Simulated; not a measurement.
With the unnamed program at the r²SCAN+D4 level (PAW), Ge2Sb2Te5 in a hypothetical trigonal stacking (P3m1; Pearson symbol hP9) relaxes to a = 4.231 Å, c = 17.784 Å. Te on 1a has 6 nearest neighbours from 3.00 Å (octahedral); Sb on 1b has 6 nearest neighbours from 3.00 Å (octahedral); Te on 1c has 6 nearest neighbours from 3.14 Å (octahedral); Sb on 1a has 6 nearest neighbours from 2.98 Å (octahedral). Its formation energy from the elements is -0.083 eV/atom, with no fitted shifts.

The Kohn–Sham gap is 0.25 eV (smallest direct gap 0.26 eV). The valence maximum lies just off Γ, towards K, and the conduction minimum on the K–Γ line, 94 % of the way from K (6 equivalent valleys). HSE06 on the same cell gives 0.37 eV. Gap from r²SCAN+D4 with spin–orbit coupling: about 0.04 eV on the mesh and path. The hole mass is 0.58, 2.7, 15 mₑ (principal values).

The start of the workflow was typed in or built on a structure type; neither database checked (COD, Materials Project) lists it. It is not the phase usual at ambient conditions (space group No. 164). The r²SCAN+D4 relaxation kept the symmetry of its start; whether a distortion lowers the energy is not shown. The references are the lowest solids computed at this level, not always the standard phases. Spin–orbit coupling is left out wherever it is not named.

Potentials: the later of the program's two PAW sets.
